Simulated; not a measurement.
Y:
```yaml
crystal:
  lattice:
    - [1.81812, 1.04969, 8.76370]
    - [-1.81812, 1.04969, 8.76370]
    - [0.00000, -2.09938, 8.76370]
  atoms:
    - { symbol: Y, position: [0.00000, 0.00000, 0.00000] }
    - { symbol: Y, position: [0.77755, 0.77755, 0.77755] }
    - { symbol: Y, position: [0.22245, 0.22245, 0.22245] }
```

Relaxed with r²SCAN. The run started spin-polarised and ended antiferromagnetic; this order is the calculation's result, while ordinary hcp yttrium is a Pauli paramagnet.

Q: Which orbitals make up the states near the Fermi level in plane-wave PAW r²SCAN?

A: Within 0.5 eV of the Fermi level: Y 4d 87 %, Y 5s 5 %, outside the projected shells 7 %. Projections are on Löwdin-orthogonalised atomic valence shells; empty p or d shells of many metals are not among them.

Q: Tabulate the density of states.

A: States/eV per cell of 3 atoms, in 0.25 eV bins, energy from the Fermi level.

| E (eV) | total | Y 4d | Y 5s | Y 4p |
|---|---|---|---|---|
| -5.20 | 0.00 | 0.00 | 0.00 | 0.00 |
| -4.95 | 0.08 | 0.00 | 0.08 | 0.00 |
| -4.70 | 0.25 | 0.00 | 0.23 | 0.00 |
| -4.45 | 0.36 | 0.01 | 0.33 | 0.00 |
| -4.20 | 0.38 | 0.01 | 0.34 | 0.01 |
| -3.95 | 0.44 | 0.02 | 0.39 | 0.01 |
| -3.70 | 0.55 | 0.04 | 0.48 | 0.01 |
| -3.45 | 0.66 | 0.07 | 0.56 | 0.02 |
| -3.20 | 0.78 | 0.11 | 0.63 | 0.02 |
| -2.95 | 0.93 | 0.18 | 0.70 | 0.02 |
| -2.70 | 1.09 | 0.28 | 0.75 | 0.02 |
| -2.45 | 1.32 | 0.45 | 0.81 | 0.03 |
| -2.20 | 1.89 | 0.89 | 0.91 | 0.03 |
| -1.95 | 2.28 | 1.29 | 0.88 | 0.03 |
| -1.70 | 2.87 | 1.96 | 0.79 | 0.04 |
| -1.45 | 2.70 | 2.01 | 0.57 | 0.04 |
| -1.20 | 3.14 | 2.57 | 0.43 | 0.04 |
| -0.95 | 3.68 | 3.25 | 0.25 | 0.05 |
| -0.70 | 5.55 | 5.02 | 0.17 | 0.08 |
| -0.45 | 3.00 | 2.71 | 0.11 | 0.04 |
| -0.20 | 3.37 | 2.95 | 0.16 | 0.04 |
| 0.05 | 2.23 | 1.96 | 0.10 | 0.02 |
| 0.30 | 2.43 | 2.08 | 0.13 | 0.02 |
| 0.55 | 5.60 | 4.85 | 0.34 | 0.05 |
| 0.80 | 4.38 | 3.93 | 0.18 | 0.04 |
| 1.05 | 5.92 | 5.14 | 0.33 | 0.04 |
| 1.30 | 5.91 | 5.19 | 0.30 | 0.04 |
| 1.55 | 4.83 | 4.04 | 0.28 | 0.02 |
| 1.80 | 3.97 | 3.56 | 0.18 | 0.01 |
| 2.05 | 6.41 | 6.06 | 0.15 | 0.01 |
| 2.30 | 4.21 | 4.03 | 0.05 | 0.01 |
| 2.55 | 2.77 | 2.68 | 0.03 | 0.00 |

Space group R-3m (9R (Sm type)). The first step of the workflow began from a Materials Project structure, measured or hypothetical; the Crystallography Open Database copy checked does not list it. It is not the phase usual at ambient conditions (space group No. 194). Symmetry was held in the r²SCAN relaxation, as lowered by the spin order; its stability against distortions is not shown here. Magnetic state: antiferromagnetic, chosen from 2 collinear starts compared on coarse meshes (ties went to the first, and starts can fall back to one state), not a proven ground state. Other orbital occupations within this spin state were not tried. Scalar-relativistic: spin–orbit coupling is off unless named, which matters more the heavier the elements.

Potentials: the later of the program's two PAW sets.
